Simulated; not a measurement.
**Electric field gradients in SiMo3**

The cell is a structure deposited in the COD whose atoms were relaxed with PBE, the cell held.

```
Si Mo
1.0
     4.89300    0.00000    0.00000
     0.00000    4.89300    0.00000
     0.00000    0.00000    4.89300
Si Mo
2 6
Direct
  0.00000 0.00000 0.00000
  0.50000 0.50000 0.50000
  0.25000 0.00000 0.50000
  0.50000 0.75000 0.00000
  0.75000 0.00000 0.50000
  0.50000 0.25000 0.00000
  0.00000 0.50000 0.75000
  0.00000 0.50000 0.25000
```

Sites (sets of like atoms) are named by element and the number of their first atom in this list.

All values are calculated (DFT, PBEsol, plane waves and PAW, scalar-relativistic, 420 eV cutoff, Γ-centred 10×10×10 k-points, Fermi–Dirac smearing 0.05 eV), not measured.

Conventions: |V_zz| ≥ |V_yy| ≥ |V_xx|, η = (V_xx − V_yy)/V_zz, C_Q = eQV_zz/h. Directions are in the Cartesian axes of the cell vectors above, for the atom listed; none is given where the gradient is under 0.02 or η is above 0.95.

```
site  first atom                           first shell  V_zz (10²¹ V/m²)     η  direction of V_zz (x, y, z)
  Si           1                       12 Mo at 2.74 Å              0.00     –                            –
  Mo           3  10 Mo at 2.45–3.00 Å, 4 Si at 2.74 Å              3.77  0.00               1.00 0.00 0.00
```

An axis of threefold or higher order runs through Mo, so V_zz lies along it and η is zero. Si sits on a cubic site, where every gradient vanishes.

At this cell the PBEsol pressure is -5 GPa, so with PBEsol the cell would shrink if it were relaxed. With no gap above 0.1 eV, as in a metal, the gradients can converge slowly in k. Without spin–orbit coupling (the program notes it for Mo) the gradients can shift by some per cent, and by up to a factor of two, as the program warns.

The run behind this (8 atoms in its input) took 13 s of wall time on one thread of Intel Xeon 6975P-C (Granite Rapids), with a peak memory of 0.62 GiB. Launch command: `dft run input.yaml --threads 1 --pin off --max-ram 3072MiB --backend cpu --events-out ev --progress --plain --runs-dir out`. The host was shared with other jobs. The program was a development build.
